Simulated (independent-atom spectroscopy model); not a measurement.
## X-ray fluorescence of In₂Ni₃S₂

Material: In₂Ni₃S₂, density 6.932 g/cm³ (from a DFT-relaxed cell). Simulated primary fluorescence of a thick homogeneous sample (Sherman equation, xraylib cascade cross sections); no secondary enhancement or detector response. Only a fixed set of main lines is modelled (Kα, Kβ; from Sc Lℓ, Lη, Lα, Lβ1-4,6,15, Lγ1-3; from Gd Mα and Mβ, which are rough), and Siegbahn partners within 80 eV are merged at their weighted mean. Lines under 1 keV or 0.3 % are left out.

Conditions: 8.048 keV photons, incidence 60°, take-off 40° from the surface.

| energy (keV) | assignment | relative intensity | depth (μm) |
| --- | --- | --- | --- |
| 2.307 | S Kα1,2 | 15.5 | 0.76 |
| 2.464 | S Kβ1,3 | 1.1 | 0.89 |
| 2.905 | In Lℓ | 2.8 | 1.0 |
| 3.112 | In Lη | 1.2 | 1.2 |
| 3.286 | In Lα1,2 | 100.0 | 1.3 |
| 3.487 | In Lβ1 | 51.4 | 1.5 |
| 3.559 | In Lβ3,4 | 15.2 | 1.6 |
| 3.608 | In Lβ6 | 0.91 | 1.6 |
| 3.714 | In Lβ2,15 | 14.3 | 1.8 |
| 3.922 | In Lγ1 | 4.4 | 1.2 |
| 4.160 | In Lγ2,3 | 2.0 | 1.1 |

The depth is the 1/e sampling depth of each line in this geometry.

Question: How do the shares of the listed intensity compare with the atomic fractions?

Answer: In: 92.0 % of the intensity, 28.6 % of the atoms; S: 8.0 % of the intensity, 28.6 % of the atoms. Excitation, fluorescence yield and absorption in the matrix differ from line to line. No peak is listed for Ni (not excited, outside the range or under the cut).
